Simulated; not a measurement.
LiSn:
```xyz
6
Lattice="5.1631 0.0000 0.0000 0.0000 3.2284 0.0000 -2.1176 0.0000 7.5123" Properties=species:S:1:pos:R:3 pbc="T T T"
Li     2.3862     1.6142     5.0471
Li     0.6593     1.6142     2.4651
Li     2.5816     1.6142     0.0000
Sn     3.1681     0.0000     2.5452
Sn    -0.1226     0.0000     4.9670
Sn     0.0000     0.0000     0.0000
```

Relaxed with PBE. Special points in fractions of this cell's reciprocal vectors: Γ (0.000, 0.000, 0.000); Z (0.000, 0.500, 0.000); D (0.000, 0.500, 0.500); B (0.000, 0.000, 0.500); A (-0.500, 0.000, 0.500); E (-0.500, 0.500, 0.500); C2 (-0.500, 0.500, 0.000); Y2 (-0.500, 0.000, 0.000).

Q: List the band energies nearest the Fermi level at these points for PBE in a plane-wave PAW code.

A: In eV from the Fermi level; about four levels below and three above (degenerate sets whole), none deeper than 8.9 eV; points with the same levels are listed once.

```csv
k,below,above
Γ,-2.81 -2.77 -2.04 -1.46,1.08 2.04 3.40
Z,-2.47 -2.37 -0.34 -0.34,0.39 0.74 2.68
D,-3.31 -1.24 -0.76 -0.33,1.14 1.34 2.12
B,-3.32 -2.97 -1.52 -1.17,0.29 0.87 2.09
A,-7.49 -4.29 -2.75 -2.70,0.03 0.56 4.05
E,-2.56 -2.43 -0.64 -0.46,1.84 2.31 2.64
C2,-2.77 -2.54 -0.95 -0.71,1.97 2.51 2.87
Y2,-7.89 -4.29 -3.06 -2.84,0.78 0.97 3.38
```

Space group P2/m. The workflow started from a Materials Project entry (that database holds measured and hypothetical structures alike); the Crystallography Open Database files this formula in space group No. 10, but the cells were not matched. Whether it is the stable phase at ambient conditions was not checked. The cell was relaxed with PBE under the symmetry of its start; its stability against distortions is not shown here. Spin–orbit coupling is left out wherever it is not named.

Potentials: the later of the program's two PAW sets.
